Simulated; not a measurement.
TiPbO3 (cubic perovskite)

```
CELL_PARAMETERS angstrom
      3.96644     0.00000     0.00000
      0.00000     3.96644     0.00000
      0.00000     0.00000     3.96644
ATOMIC_POSITIONS crystal
  Pb 0.00000 0.00000 0.00000
  Ti 0.50000 0.50000 0.50000
  O  0.00000 0.50000 0.50000
  O  0.50000 0.50000 0.00000
  O  0.50000 0.00000 0.50000
```

The volume is varied about the relaxed value V₀ at fixed cell shape. Symmetry pins the atoms to their sites.

Computed with PBE (plane waves to 420 eV, PAW, scalar-relativistic). k mesh 8×8×8 (Γ-centred), Fermi-Dirac smearing 0.05 eV. E stands for the smeared free energy. Compression counts positive. Spin-orbit coupling is left out, though Pb is heavy. This is a high-temperature form of TiPbO3. TiPbO3 is run without spin polarisation. TiPbO3 was relaxed with its symmetry unable to fall. ΔE is measured from the relaxed starting cell.

```csv
V (Å³/atom),ΔE (meV/atom)
10.484,withheld
10.983,122.5
11.482,50.3
11.981,11.6
12.481,0.0
12.980,10.0
13.479,37.4
13.978,78.8
14.477,131.3
```

### Question
Fit a third-order Birch-Murnaghan form (E₀, V₀, B₀, B₀′ free) to the given rows and predict ΔE at V = 10.484.

### Answer
Least squares on the 8 given rows: ΔE = E₀ + (9V₀B₀/16)·y²·[2 + (B₀′ − 4)y], y = (V₀/V)^(2/3) − 1, with V₀ = 12.481 Å³/atom, B₀ = 172.9 GPa (160.2 GPa = 1 eV/Å³; the term in eV is multiplied by 1000), B₀′ = 4.48, E₀ = 0.00 meV/atom; root-mean-square residual 0.03 meV/atom. At 10.484 the fit gives 237.0 meV/atom; the calculation gives 236.6 meV/atom, so the extrapolation is off by 0.4 (+0.2 %). For the pressure the fit gives 44.6 GPa against the computed 44.4 GPa.

(A scan under strain: stresses follow from slopes of the energy per volume, elastic moduli from its curvatures.)
